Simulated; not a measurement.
FePt:
```
FePt
1.0
    2.73016     0.00000     0.00000
    0.00000     2.73016     0.00000
    0.00000     0.00000     3.72987
Fe Pt
1 1
Cartesian
  0.00000   0.00000   0.00000
  1.36508   1.36508   1.86493
```
The run is spin-polarised.

This is the r²SCAN-relaxed structure.

### Question
All from r²SCAN (plane waves, PAW), unless another level is named. Estimate the magnetic order.

### Answer
ferromagnetic.

Space group P4/mmm (L1₀ or tetragonal B2). The r²SCAN relaxation kept the symmetry of its start. The final state is ferromagnetic, chosen from 5 collinear starts compared on coarse meshes (ties went to the first, and starts can fall back to one state), not a proven ground state. Textbook magnetic order: ferromagnetic. Other orbital occupations within this spin state were not tried. For itinerant 3d metals, meta-GGAs of the SCAN family and hybrids are commonly reported to give too large moments. Spin–orbit coupling is left out wherever it is not named.

Potentials: the later of the program's two PAW sets.
